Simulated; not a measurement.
An input:

Input:
```yaml
crystal:
  lattice:
    - [3.08112, 0.0, 0.0]
    - [0.0, 3.08112, 0.0]
    - [0.0, 0.0, 3.08112]
  atoms:
    - { symbol: Ir, position: [0.0, 0.0, 0.0] }
    - { symbol: Pt, position: [0.5, 0.5, 0.5] }
kpoints:
  mp_grid: { grid: [11, 11, 11] }
basis: { xc_grid: 2 }
hamiltonian:
  xc: pbe
  pseudopotentials: { paw: { folder: ./paw }, kind: paw }
scf:
  occupations: { method: gaussian, width: 0.1 }
relax:
  f_tol: 0.02
  max_steps: 150
  cell: {}
output: { eigenvalues: true }
```

Task: How many symmetry operations and irreducible k-points will the run report?

Result: 48 operations, 56 of 1331 k-points.

Task: With a cutoff of 420 eV, how many plane waves at Γ?

Result: 587.

It took about 12 core-seconds (a rough figure) on shared server cores.

Space group Pm-3m (CsCl type). The start of the workflow was typed in or built on a structure type; neither database checked (COD, Materials Project) lists it. Whether it is the stable phase at ambient conditions was not checked. Symmetry was held in the PBE relaxation; its stability against distortions is not shown here. No spin polarisation was allowed. Its formation energy is positive at this level, so the cell may be metastable or incomplete. Scalar-relativistic: spin–orbit coupling is off unless named, which matters more the heavier the elements.

Potentials: the earlier of the program's two PAW sets.

The program is a plane-wave DFT code.
